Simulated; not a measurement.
hypothetical WSe₂ (rutile)

```xyz
6
Lattice="6.1446 0.0000 0.0000 0.0000 6.1446 0.0000 0.0000 0.0000 3.4022" Properties=species:S:1:pos:R:3 pbc="T T T"
W      3.0723     3.0723     1.7011
W      0.0000     0.0000     0.0000
Se     4.8380     4.8380     1.7011
Se     1.7657     4.3790     0.0000
Se     4.3790     1.7657     0.0000
Se     1.3066     1.3066     1.7011
```

The slice is a (010) plane (indices of the conventional cell) through the point (0.000, 0.000, 0.000) (fractional), spanned by u = [001] and v = [100] in vectors of this cell: u (3.40 Å) and v (6.14 Å, at 90° to u). It covers one period; positions are fractions (u, v).

Method: r2SCAN (plane waves to 500 eV, PAW, scalar-relativistic). k mesh 8×8×14. These are valence fields of a PAW run, semicore shells included where kept as valence: close to a nucleus they are smooth pseudo fields. Spin-orbit coupling is left out, though W is heavy. WSe2 is run without spin polarisation. WSe2 was placed on the rutile prototype; in this space group it isn't among the measured cells at hand, so it is a hypothetical phase, unless it forms under other conditions; the measured ambient cells at hand have space group No. 194. WSe2 was relaxed with its symmetry unable to fall.

Three fields on this plane, each scaled to ten steps between its own extremes (0 low, 9 high; the total valence density on a logarithmic scale, the potential cut 8 eV below its top; x marks points blanked near nuclei; v = 0 in the bottom row):

Map A
```
|xxxx004400xxx|
|xxxx014410xxx|
|xxx00344300xx|
|0000344443000|
|0024554455420|
|5566665566665|
|7788776677887|
|8888887788888|
|9999998899999|
|9999999999999|
|9999999999999|
|9999999999999|
|9999999999999|
|9999999999999|
|9999998899999|
|8888887788888|
|7788776677887|
|5566665566665|
|0024554455420|
|0000344443000|
|xxx00344300xx|
|xxxx014410xxx|
|xxxx004400xxx|
|xxxx003300xxx|
```

Map B
```
|xxxx977779xxx|
|xxxx877778xxx|
|xxx98777789xx|
|9988777777889|
|7777777777777|
|6666667766666|
|5555556655555|
|3334444444433|
|2222233332222|
|1111112211111|
|0000000000000|
|0000000000000|
|0000000000000|
|1111112211111|
|2222233332222|
|3334444444433|
|5555556655555|
|6666667766666|
|7777777777777|
|9988777777889|
|xxx98777789xx|
|xxxx877778xxx|
|xxxx977779xxx|
|xxxx977779xxx|
```

Map C
```
|xxxx235532xxx|
|xxxx246642xxx|
|xxx34677643xx|
|3334689986433|
|2335799997533|
|3334689986433|
|3323579975323|
|2211256652112|
|1100123321001|
|0000001100000|
|0000000000000|
|0000000000000|
|0000000000000|
|0000001100000|
|1100123321001|
|2211256652112|
|3323579975323|
|3334689986433|
|2335799997533|
|3334689986433|
|xxx34677643xx|
|xxxx246642xxx|
|xxxx235532xxx|
|xxxx335533xxx|
```

**Question.** Assign the maps to these fields: electron localisation function (ELF); valence electron density; electrostatic potential energy of an electron, from the cell's mean.

**Answer.** A is the electrostatic potential energy of an electron, from the cell's mean; B is the valence electron density; C is the electron localisation function (ELF).
